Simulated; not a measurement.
Input file for the program:

Input:
```yaml
crystal:
  lattice:
    - [0.0, 2.6682820301, 2.6682820301]
    - [2.6682820301, 0.0, 2.6682820301]
    - [2.6682820301, 2.6682820301, 0.0]
  atoms:
    - { symbol: Ca, position: [0.0, 0.0, 0.0] }
kpoints:
  mp_grid: { grid: [13, 13, 13] }
  band_path:
    path:
      - [[0.0, 0.0, 0.0], [0.5, 0.0, 0.5], [0.625, 0.25, 0.625]]  # Γ-X-U
      - [[0.375, 0.375, 0.75], [0.0, 0.0, 0.0], [0.5, 0.5, 0.5], [0.5, 0.25, 0.75], [0.5, 0.0, 0.5]]  # K-Γ-L-W-X
    npoints: 18
basis: { xc_grid: 2 }
hamiltonian:
  xc: lda
  pseudopotentials: { kind: paw }
scf:
  n_extra_bands: 8
  convergence: { dr2_threshold: 0.0000000001 }
  occupations: { method: gaussian, width: 0.1 }
checkpoint: { write: metal.run }
output:
  forces: true
  stress: true
  eigenvalues: true
  cutoff_correction: 700 eV
  dos:
    e_range: [-15.0, 12.0]
    de: 0.05
    nscf_kmesh: { grid: [20, 20, 20] }
    projected: { site_lists: { cell: [Ca] } }
```

Output (shortened):

```
Pseudopotential: Ca, paw, valence charge 10
Functional definition: SPW92
Crystal: 1 atoms, lattice volume = 37.995 Å³
Basis set: ecut = 420 eV, 725 PW (Γ), exchange–correlation on 54×54×54 points (8 copies of the dense FFT grid, shifted against one another)
Bands: 13, of which v1, the nominal top of the filled ones, is band 5 counted from 1 (4 counted from 0)
Symmetry: 48 space group operations
Space group: Fm-3m (ITA 225), of the structure as read, at distance tolerance 3.4e-5 Å
k-points: 84 of 2197
SCF iter   1: F=—  HF=-1772.607295 eV  |F-HF|=—  |Δ(HF+E_count)|=         —  Δρ=3.97e-3  dr2=2.90e-3  ethr=1.77e-3  ⟨swp⟩=7.3  Hψ=8664  notcnv=0  defer=32
preconditioner: auto → none
SCF iter   2: F=—  HF=-1772.606946 eV  |F-HF|=—  |Δ(HF+E_count)|=   3.49e-4  Δρ=2.09e-3  dr2=7.37e-4  ethr=2.90e-5  ⟨swp⟩=1.4  Hψ=1887  notcnv=0  defer=41
SCF iter   3: F=—  HF=-1772.607081 eV  |F-HF|=—  |Δ(HF+E_count)|=   1.35e-4  Δρ=3.83e-4  dr2=4.33e-5  ethr=7.37e-6  ⟨swp⟩=1.0  Hψ=893  notcnv=0  defer=41
SCF iter   4: F=—  HF=-1772.607074 eV  |F-HF|=—  |Δ(HF+E_count)|=   6.55e-6  Δρ=4.37e-5  dr2=3.32e-7  ethr=4.33e-7  ⟨swp⟩=2.8  Hψ=1347  notcnv=0  defer=41
SCF iter   5: F=—  HF=-1772.607076 eV  |F-HF|=—  |Δ(HF+E_count)|=   1.32e-6  Δρ=1.27e-5  dr2=6.40e-8  ethr=3.32e-9  ⟨swp⟩=2.0  Hψ=1321  notcnv=0  defer=41
SCF iter   6: F=—  HF=-1772.607076 eV  |F-HF|=—  |Δ(HF+E_count)|=   3.11e-8  Δρ=1.95e-6  dr2=1.53e-9  ethr=6.40e-10  ⟨swp⟩=2.5  Hψ=1290  notcnv=0  defer=41
SCF iter   7: F=-1772.607076 eV  HF=-1772.607076 eV  |F-HF|=1.27e-11  |Δ(HF+E_count)|=  8.31e-10  Δρ=1.82e-7  dr2=1.36e-11  ethr=1.00e-12  ⟨swp⟩=8.1  Hψ=4688  notcnv=0
SCF 1 converged in 7 iterations: F = -1772.607076 eV  dr2 = 1.36e-11
NSCF: frozen V_eff on 110 k-points
NSCF: frozen V_eff on 256 k-points
SCF converged after 7 iterations
Free energy (F): -1772.607076 eV
Harris-Foulkes:  -1772.607076 eV  (|F-HF|=1.27e-11)
Internal energy: -1772.598825 eV  (E = F + TS)
E sigma→0 (E₀):  -1772.602950 eV
Entropy (-TS):   -0.008251 eV (-8.251 meV/atom)
Estimated correction to a cutoff of 700 eV: -0.000189 eV
Fermi energy:    5.508005 eV
--- Per-component energies (eV) ---
  E_band       = -166.434848
  E_kinetic    = 275.982694
  E_local      = -819.359582  (includes V_loc(G=0)·N_el)
  E_nonlocal   = 67.273106
  E_hartree    = 272.047331
  E_xc         = -134.051296
  E_vxc        = -168.472474  (∫ρ·V_xc dr)
  E_paw        = -816.207801  (= ΣΔE_a)
  E_vpaw       = -65.953131  (= ΣTr[D̂ρ^β])
  E_aug_tail   = -0.000005  (compensation charges beyond the density's cutoff)
  E_ewald      = -618.566438
  E_core_change = 0.283166  (= ΣΔE_core)
  E_smearing   = -0.008251  (= −TS)
  E_closure    =  0.000000  (closes the sum)
  Σ components = -1772.607076   (vs F -1772.607076, Δ=0.00e0)
  [band-id]    e_kinetic+e_local+e_nonlocal+2·e_hartree+e_vxc+e_vpaw+e_augmentation_tail = -166.434731   (vs E_band -166.434848, Δ=1.18e-4)
--- Forces (eV/Å), atoms counted from 1 ---
  atom   1  Ca     0.00000000     0.00000000     0.00000000
  max |Σ_I F_I| component: 0.0 eV/Å
--- Stress (GPa, compression-positive) ---
       -0.000038       0.000000       0.000000
        0.000000      -0.000038       0.000000
        0.000000       0.000000      -0.000038
  P = ⅓ Tr σ =  0.0000 GPa ( 0.000 kbar)
--- Band table (eV; the first three rows and the last of 84) ---
  k-point 0: bands = ["-35.9242", "-17.0615", "-17.0615", "-17.0615", "1.2897", "7.8436", "7.8436", "7.8436", "9.0475", "9.0475", "15.1225", "17.3675", "17.3675"]
  k-point 1: bands = ["-35.9229", "-17.0738", "-17.0631", "-17.0631", "1.4008", "7.7264", "7.8873", "7.8873", "9.0092", "9.0092", "15.2766", "16.5662", "17.4711"]
  k-point 2: bands = ["-35.9192", "-17.1076", "-17.0676", "-17.0676", "1.7265", "7.4186", "7.9811", "7.9811", "8.9485", "8.9485", "15.1224", "15.7333", "17.7041"]
  k-point 83: bands = ["-35.8933", "-17.2068", "-17.1892", "-17.1363", "5.5519", "6.1720", "6.2295", "8.2750", "9.9523", "10.8020", "11.4081", "11.5361", "13.0805"]
```

Cost: around 10 core-seconds (rough) on shared cores.

The LDA relaxation kept the symmetry of its start.

Potentials: the later of the program's two PAW sets.

The program is a plane-wave DFT code.
